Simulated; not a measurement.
## TiHg: what symmetry allows forces and stress to be

```yaml
crystal:
  lattice:
    - [3.06024, 0.00000, 0.00000]
    - [0.00000, 3.06024, 0.00000]
    - [0.00000, 0.00000, 3.74613]
  atoms:
    - { symbol: Ti, position: [0.50000, 0.50000, 0.56187] }
    - { symbol: Hg, position: [0.00000, 0.00000, 0.93813] }
```

All numbers below come from DFT PBEsol, scalar-relativistic, plane waves, PAW.

Cutoff 420 eV; k points 14×14×10 on the computed 2-atom cell (Γ-centred); Gaussian smearing, width 0.10 eV; no spin polarisation.

This distorted cell has space group P4mm, with 8 operations.

Without a calculation: in which directions can each atom feel a force?

A force must be left unchanged by every operation that keeps its atom in place, so it lies in the space that those operations leave fixed. Atoms that the group maps onto each other feel forces of one size.
```json
{"atom": "Ti1", "site symmetry": "4mm", "operations at the site": "8", "equivalent to atom": "1", "allowed force (Cartesian)": "along (0.00, 0.00, 1.00)"}
{"atom": "Hg2", "site symmetry": "4mm", "operations at the site": "8", "equivalent to atom": "2", "allowed force (Cartesian)": "along (0.00, 0.00, 1.00)"}
```

That leaves 2 independent force components of 6, tied by 1 condition that the forces sum to zero, so 1 remains. A relaxation in this cell that keeps the symmetry moves the atoms in these directions alone.

And the stress tensor?

It must be invariant under the point group, which leaves 2 independent components: yz, xz, xy vanish; xx = yy.

Do the computed values obey this?

Yes. Forces (eV/Å):
```
Ti1  0.000  0.000 -3.259
Hg2  0.000  0.000  3.259
```

Stress (GPa, compression positive, xx yy zz yz xz xy): 17.45 17.45 8.21 0.00 0.00 0.00. The program imposes the same operations on density, forces and stress, so this confirms the analysis and is no independent test of the calculation.

Spin–orbit coupling is left out, which can shift energies with elements as heavy as these.

The PBEsol single point behind this (2 atoms in its input) took 22 s on one thread (processor not recorded). Command: `dft run input.yaml --threads 1 --pin off --max-ram 1331MiB --backend cpu --events-out ev --progress --plain --runs-dir out`. The program was a development build.
